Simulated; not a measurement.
ZrSe₂:
```cif
data_Se2Zr
_chemical_formula_sum 'Zr1 Se2'
_space_group_name_H-M_alt 'P 1'
_space_group_IT_number 1
_cell_length_a 3.79746
_cell_length_b 3.79746
_cell_length_c 6.26187
_cell_angle_alpha 90.000
_cell_angle_beta 90.000
_cell_angle_gamma 120.000
loop_
_space_group_symop_operation_xyz
  'x, y, z'
loop_
_atom_site_label
_atom_site_type_symbol
_atom_site_fract_x
_atom_site_fract_y
_atom_site_fract_z
_atom_site_occupancy
Zr1 Zr 0.00000 0.00000 0.00000 1
Se1 Se 0.33333 0.66667 0.24976 1
Se2 Se 0.66667 0.33333 0.75024 1
```

Relaxed with r²SCAN+D4.

Which orbitals make up the states near the band edges at the r²SCAN+D4 level (PAW)?

Top 1 eV of the valence band: Se 4p 89 %, Zr 4d 8 %. Bottom 1 eV of the conduction band: Zr 4d 79 %, Se 4p 16 %. Projections are on Löwdin-orthogonalised atomic valence shells; empty p or d shells of many metals are not among them.

Tabulate the density of states.

States/eV per cell of 3 atoms, in 0.25 eV bins, energy from the valence-band maximum.

```csv
E (eV),total,Se 4p,Zr 4d,Se 4s
-7.85,0.00,0.00,0.00,0.00
-7.60,0.00,0.00,0.00,0.00
-7.35,0.00,0.00,0.00,0.00
-7.10,0.00,0.00,0.00,0.00
-6.85,0.00,0.00,0.00,0.00
-6.60,0.00,0.00,0.00,0.00
-6.35,0.00,0.00,0.00,0.00
-6.10,0.00,0.00,0.00,0.00
-5.85,0.00,0.00,0.00,0.00
-5.60,0.00,0.00,0.00,0.00
-5.35,0.00,0.00,0.00,0.00
-5.10,0.00,0.00,0.00,0.00
-4.85,0.00,0.00,0.00,0.00
-4.60,0.56,0.36,0.12,0.01
-4.35,1.52,1.01,0.31,0.03
-4.10,2.44,1.66,0.49,0.05
-3.85,2.96,2.08,0.63,0.06
-3.60,3.85,2.93,0.67,0.06
-3.35,2.83,2.06,0.52,0.08
-3.10,2.09,1.42,0.52,0.05
-2.85,2.41,1.67,0.61,0.03
-2.60,7.09,4.50,2.39,0.08
-2.35,4.79,3.42,1.15,0.12
-2.10,2.44,1.79,0.51,0.07
-1.85,2.03,1.64,0.28,0.04
-1.60,2.90,2.46,0.32,0.04
-1.35,3.27,2.81,0.34,0.04
-1.10,2.84,2.46,0.29,0.03
-0.85,1.75,1.55,0.16,0.01
-0.60,1.19,1.05,0.12,0.01
-0.35,0.76,0.69,0.05,0.00
-0.10,0.28,0.27,0.01,0.00
0.15,0.00,0.00,0.00,0.00
0.40,0.00,0.00,0.00,0.00
0.65,0.02,0.00,0.01,0.00
0.90,0.78,0.14,0.60,0.01
1.15,1.47,0.27,1.12,0.02
1.40,2.32,0.35,1.86,0.03
1.65,2.58,0.40,2.09,0.02
1.90,1.46,0.25,1.16,0.00
2.15,1.50,0.32,1.13,0.00
2.40,1.99,0.46,1.47,0.01
2.65,2.93,0.56,2.29,0.01
2.90,3.90,0.52,3.29,0.01
3.15,4.88,0.57,4.07,0.01
3.40,0.17,0.02,0.14,0.00
3.65,0.00,0.00,0.00,0.00
3.90,0.21,0.06,0.13,0.02
4.15,2.31,0.69,1.32,0.11
4.40,3.51,1.16,1.92,0.10
4.65,3.40,1.24,1.82,0.08
4.90,1.97,0.69,1.06,0.07
5.15,1.91,0.57,1.00,0.12
5.40,1.90,0.54,0.96,0.13
```

Space group P-3m1 (CdI2 type). The r²SCAN+D4 relaxation kept the symmetry of its start; phonons on a q-mesh show no instability. No spin polarisation was allowed. Spin–orbit coupling is left out wherever it is not named.

Potentials: the later of the program's two PAW sets.
